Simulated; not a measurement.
Relaxed-ion elastic tensor of K$_{2}$PtC$_{2}$ in space group P-3m1 (No. 164; K on 2d, Pt on 1b, C on 2c) in GPa (Voigt order), the unnamed program at the PBEsol level (PAW); density 4.23 g/cm³, 23.37 Å³ per atom.

```
40.6  18.1   9.3  -3.5   0.0   0.0
18.1  40.6   9.3   3.5   0.0   0.0
 9.3   9.3   370   0.0   0.0   0.0
-3.5   3.5   0.0   6.2   0.0   0.0
 0.0   0.0   0.0   0.0   6.2  -3.5
 0.0   0.0   0.0   0.0  -3.5  11.3
```

### Question
Is the crystal mechanically stable?

### Answer
Yes: the smallest eigenvalue of C is 4.4 GPa.

### Question
Work out the Voigt and Reuss bounds. Is their mean of use?

### Answer
K_V = 58.3, K_R = 28.3; G_V = 32.3, G_R = 8.0 GPa. The bounds lie so far apart that a Hill average or a Debye temperature from it would say little.

The first step of the workflow began from a Materials Project structure, measured or hypothetical; the Crystallography Open Database copy checked does not list it. Its standing as an ambient phase is unchecked. Symmetry was held in the PBEsol relaxation; whether a distortion lowers the energy is not shown. The run is not spin-polarised. Spin–orbit coupling is left out wherever it is not named.

Potentials: the later of the program's two PAW sets.
